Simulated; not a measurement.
Starting cell, Sn (space group I4/mmm):

```yaml
crystal:
  lattice:
    - [-3.51959, 3.51959, 4.14568]
    - [0.00000, 0.00000, 4.14568]
    - [1.75980, 1.75980, -2.07284]
  atoms:
    - { symbol: Sn, position: [0.00000, 0.00000, 0.00000] }
    - { symbol: Sn, position: [0.50000, 0.00000, 0.00000] }
```

The atoms are displaced by Q × the pattern below (from a DFPT mode at X = (0.5, 0.5, 0.0), largest move 1; Q in Å), at fixed cell. (q is in reciprocal vectors of the primitive cell; the cell shown is doubled to hold the pattern.)

```
atom      x      y       z
----  -----  -----  ------
Sn1   0.000  0.000   1.000
Sn2   0.000  0.000  -1.000
```

The numbers are results of LDA (plane waves to 420 eV, PAW, scalar-relativistic), not measurements. k mesh 19×19×19 (Γ-centred), Fermi-Dirac smearing 0.05 eV. Energies are smeared free energies. With partly filled bands, energies and forces of such displacements shift with the k mesh and the smearing. Sn was relaxed with its symmetry unable to fall. The relaxation of Sn began in Immm and ended in this group. The relaxed cell is a hypothetical form of Sn and a saddle: DFPT gives another mode at the same X point an imaginary frequency. The measured ambient cells at hand have space group No. 141 or 227. ΔE is measured from the undisplaced structure. The last digit holds for this mesh only.

| Q (Å) | ΔE (meV/cell) |
|---|---|
| -0.2800 | 86.4 |
| -0.2333 | withheld |
| -0.1867 | 32.1 |
| -0.1400 | 16.5 |
| -0.0933 | 6.8 |
| -0.0467 | 1.6 |
| 0.0000 | 0.0 |
| 0.0467 | 1.6 |
| 0.0933 | 6.8 |
| 0.1400 | 16.5 |
| 0.1867 | 32.1 |
| 0.2333 | withheld |
| 0.2800 | 86.4 |

Task: Fit an even polynomial form (powers 2, 4) to the given rows and predict ΔE at Q = -0.2333.

Result: Least squares on the 11 given rows: ΔE = (765.3)·Q² + (4300)·Q⁴, in meV/cell with Q in Å; root-mean-square residual 0.14 meV/cell. At -0.2333 the fit gives 54.4 meV/cell; the calculation gives 54.8 meV/cell, so the interpolation is off by -0.4 (-0.7 %). The quadratic term alone would give 41.7 meV/cell.

(For displaced atoms, the force is minus the slope of the energy, and its curvature is a force constant, which sets phonon frequencies.)
